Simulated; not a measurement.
# How far is this ReCCl4 from the hull?

Computed with an electronic-structure code, DFT PBE, scalar-relativistic, plane waves, PAW. All cells share a 420 eV cutoff and Γ-centred k meshes spaced at most about 0.3 Å⁻¹ (about 0.25 or finer for metals, 2π included). Spin is collinear in cells that carry moments; the others ran without spin or lost their moments.

Energies over the elements count from the elements' standard structures at the same level (Cl₂ as a molecule), with no fitted energy shifts.

All energies are static (0 K, no zero-point motion). Weakly bound directions are ill-defined at this level, which has no dispersion term (ReCl6 R-3, ReCl3 R-3m). Spin–orbit coupling, which can matter for Re, is left out. The reference form of C is held partly by dispersion forces, which this level lacks. The magnetic state reached may not be the lowest.

The competitors are the elements and 7 reference phases of this chemical system (from databases or known types: CCl3, CCl4, Re2C, ReC, ReCl3, ReCl4, ReCl6), relaxed at the same level; some compounds that the Crystallography Open Database lists (C19Cl15, C3Cl5, C5Cl4, C6Cl5, C7Cl5, C7Cl6) aren't among them, so the margin is a lower bound.

The candidate was reached from: CeInPt4 type (F-43m).

```
Re C Cl
1.0
     0.00000    4.02477    4.02477
     4.02477    0.00000    4.02477
     4.02477    4.02477    0.00000
Re C Cl
1 1 4
Direct
  0.75000 0.75000 0.75000
  0.00000 0.00000 0.00000
  0.87374 0.37542 0.37542
  0.37542 0.37542 0.37542
  0.37542 0.87374 0.37542
  0.37542 0.37542 0.87374
```

The lowest competing mixture at this composition:

```json
{"phase": "C", "space group": "-", "source": "element", "share of atoms": "0.1667", "ΔE_f (eV/atom)": "-0.0002"}
{"phase": "ReCl6", "space group": "R-3 (No. 148)", "source": "Materials Project", "share of atoms": "0.3889", "ΔE_f (eV/atom)": "-0.610"}
{"phase": "ReCl3", "space group": "R-3m (No. 166)", "source": "Materials Project", "share of atoms": "0.4444", "ΔE_f (eV/atom)": "-0.735"}
```

The lowest database cell of C (-0.0002) lies slightly below the reference, hence the non-zero entry.

**Question.** What are the hull's energy here, the candidate's formation energy and its margin?

**Answer.** The hull lies at -0.564 eV/atom, the weighted sum of the last column. The candidate has 2.409 eV/atom, which is at least 2.97 eV/atom above it. The candidate matches no cell in the subsets of the Crystallography Open Database and the Materials Project at hand. A phase this far over the hull is unlikely to be made. It carries opposed, unequal moments (Re +4.3, C -1.5, Cl -0.2 μB) on the magnetic atoms; signs in the order of the file + − 0 0 0 0.
